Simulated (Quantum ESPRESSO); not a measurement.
```yaml
crystal:
  lattice:
    - [3.98531, -4.32559, 0.00000]
    - [3.98531, 4.32559, 0.00000]
    - [-0.95205, 0.00000, 3.54024]
  atoms:
    - { symbol: Mg, position: [0.00000, 0.00000, 0.00000] }
    - { symbol: H, position: [0.60195, 0.21580, 0.85156] }
    - { symbol: H, position: [0.39805, 0.78420, 0.14844] }
    - { symbol: H, position: [0.78420, 0.39805, 0.14844] }
    - { symbol: H, position: [0.21580, 0.60195, 0.85156] }
    - { symbol: Cl, position: [0.77048, 0.77048, 0.38328] }
    - { symbol: Cl, position: [0.22952, 0.22952, 0.61672] }
    - { symbol: O, position: [0.76133, 0.23867, 0.00000] }
    - { symbol: O, position: [0.23867, 0.76133, 0.00000] }
```
The cell was made here from a computed Materials Project entry: strained by +2 % along the unique axis and by -1 % across it, atoms relaxed (PBE without dispersion, pw.x of a modified build of Quantum ESPRESSO, symmetry kept). The parent is MgH4(ClO)2 in C2/m; whether this form has been observed was not checked. Stability against distortions was not tested.

A lattice sum over point charges, one formal value an element (Mg +2, H +1, Cl -1, O -2), with no Sternheimer factor, costs far less than a self-consistent run. Taken along the main axis of each site's self-consistent tensor, it gives:

```csv
site,"V along that axis, point charges (a.u.)"
Mg (atom 1),-0.065
"H (atoms 2, 3, 4, 5)",-0.593
"O (atoms 8, 9)",-0.334
```

Question: How do the values of the PAW reconstruction of the field gradient on a scalar-relativistic PBE ground state (Quantum ESPRESSO, JTH datasets) compare?

Answer: 
| site | Vzz, PAW (a.u.) | PAW over point charges |
|---|---|---|
| Mg | -0.201 | 3.1 |
| H | 0.369 | -0.6 |
| O | -1.598 | 4.8 |
Along that axis the sign differs on H.  Cores are frozen. Against all-electron runs on small test molecules, this scheme's |Vzz| missed by −3 to +1 % on H, −3 to −9 % on Cl, −2 to +6 % on O. Mg had no test against all-electron runs.
